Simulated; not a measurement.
YGeO in space group P4/nmm (No. 129; Y on 2c, Ge on 2a, O on 2c) under volume change, PBEsol (plane waves, PAW), shape and atoms relaxed at each volume.

```tsv
V (Å³/atom)	E − E(relaxed) (meV/atom)	P (GPa)
14.236	54.8	13.64
14.705	22.9	8.29
15.175	5.4	3.79
15.644	0.0	0.00
16.113	4.8	-3.18
16.583	18.1	-5.83
17.052	38.5	-8.02
```

Problem. What does a third-order Birch–Murnaghan fit give for V₀, B₀ and B′?

Solution. V₀ = 15.64 Å³/atom, B₀ = 115 GPa, B′ = 4.9.

The start of the workflow was typed in or built on a structure type; neither database checked (COD, Materials Project) lists it. Its standing as an ambient phase is unchecked. The cell was relaxed with PBEsol under the symmetry of its start; whether a distortion lowers the energy is not shown. The run is not spin-polarised. The volume moved by -16 % from the start of the relaxation.

Potentials: the earlier of the program's two PAW sets. The files were generated under PBE; for other functionals the program regenerates the frozen cores, and for LDA and PBEsol the local potential too.
